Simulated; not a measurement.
Given:

TiSe₂:
```
CELL_PARAMETERS angstrom
      3.54666     0.00000     0.00000
     -1.77333     3.07150     0.00000
      0.00000     0.00000     6.14977
ATOMIC_POSITIONS crystal
  Ti 0.00000 0.00000 0.00000
  Se 0.33333 0.66667 0.24708
  Se 0.66667 0.33333 0.75292
```

This is the r²SCAN+D4-relaxed structure.

Question: All from plane-wave PAW r²SCAN+D4, unless another level is named. Estimate the electronic character.

Answer: metallic (no gap).

Question: Next, the formation energy from the elements (no fitted shifts)?

Answer: -126 kJ/mol of atoms.

Question: Give the density of states at the Fermi level.

Answer: 0.13 states/eV per atom (mean over ±0.08 eV).

Question: Next, the gap with spin–orbit coupling?

Answer: none (metallic).

Question: Next, the Z2 indices of the occupied bands with spin–orbit coupling?

Answer: 0;(000).

Space group P-3m1 (CdI2 type). The r²SCAN+D4 relaxation kept the symmetry of its start; of distortions, only those at the zone centre were tested. No spin polarisation was allowed. The references are the lowest solids computed at this level, not always the standard phases. Spin–orbit coupling is left out wherever it is not named.

Potentials: the later of the program's two PAW sets.
